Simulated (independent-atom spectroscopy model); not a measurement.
Peak areas are calculated for a homogeneous solid (computed cross sections, dipole angular factors, TPP-2M paths, tabulated binding energies of the elements, no chemical shifts). The TPP-2M gap parameter is set to 0, which shortens the paths if the solid is an insulator. At this photon energy non-dipole terms are ignored and TPP-2M is extrapolated. Listed are full shells bound by more than 14 eV, with kinetic energy above 150 eV and area above 1 % of the strongest (a doublet is listed only if both partners pass the cuts on binding and kinetic energy, and then whole if its stronger partner passes 1 %); Auger lines and the 2s levels of N, O and F are left out, and shallow levels are bands in real solids. Conditions: photon energy 9251.7 eV, 54.7° between source and analyser; density 9.808 g/cm³.

Problem. Every element of the compound shows at least one peak. Which elements are present, and in what ratio?

```csv
binding energy (eV),relative intensity
31.4,1.0
33.6,0.84
36.8,4.1
45.3,2.6
75.6,2.9
149.7,3.3
243.5,15.0
255.9,11.4
423.6,27.1
490.4,16.2
594.1,15.1
1809.0,65.1
1839.0,43.4
1872.0,49.1
2281.0,100.0
2575.0,56.3
2820.0,45.1
```

In this model the signal per atom, relative to the largest, is 1.00 for the peak at 2281.0, 0.217 for the peak at 1839.0.

Solution. Si₂W. Assignments: 31.4 W 4f7/2, 33.6 W 4f5/2, 36.8 W 5p3/2, 45.3 W 5p1/2, 75.6 W 5s, 149.7 Si 2s, 243.5 W 4d5/2, 255.9 W 4d3/2, 423.6 W 4p3/2, 490.4 W 4p1/2, 594.1 W 4s, 1809.0 W 3d5/2, 1839.0 Si 1s, 1872.0 W 3d3/2, 2281.0 W 3p3/2, 2575.0 W 3p1/2, 2820.0 W 3s. Intensity over signal per atom gives W 100.0/1.00 ≈ 100, Si 43.4/0.217 ≈ 200, in the ratio 1 : 2.
